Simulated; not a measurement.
GaAs in space group Pa-3 (No. 205; Ga on 8c, As on 8c), PBEsol (plane waves, PAW), all energies at zero smearing, with the estimated change up to a 700 eV cutoff added, with one set of potentials and settings (totals compare only within such a set). Cell of 16 atoms (8 Ga, 8 As): -68453.027 eV.

```json
[
 {"element": "Ga", "reference phase": "Cmce, 4 atoms in the cell", "E (eV/atom)": "-3743.2073"},
 {"element": "As", "reference phase": "R-3m, 2 atoms in the cell", "E (eV/atom)": "-4813.0298"}
]
```

Formation energy per atom, worked out: (-68453.027 − 8×(-3743.2073) − 8×(-4813.0298))/16 = -0.196 eV/atom (-19 kJ per mol of atoms), at 0 K, without zero-point energy or fitted corrections.

The first step of the workflow began from a Materials Project structure, measured or hypothetical; the Crystallography Open Database copy checked does not list it. It is not the phase usual at ambient conditions (space group No. 216). Symmetry was held in the PBEsol relaxation; its stability against distortions is not shown here. The references are the lowest solids computed at this level, not always the standard phases.

Potentials: the earlier of the program's two PAW sets. The files were generated under PBE; for other functionals the program regenerates the frozen cores, and for LDA and PBEsol the local potential too.
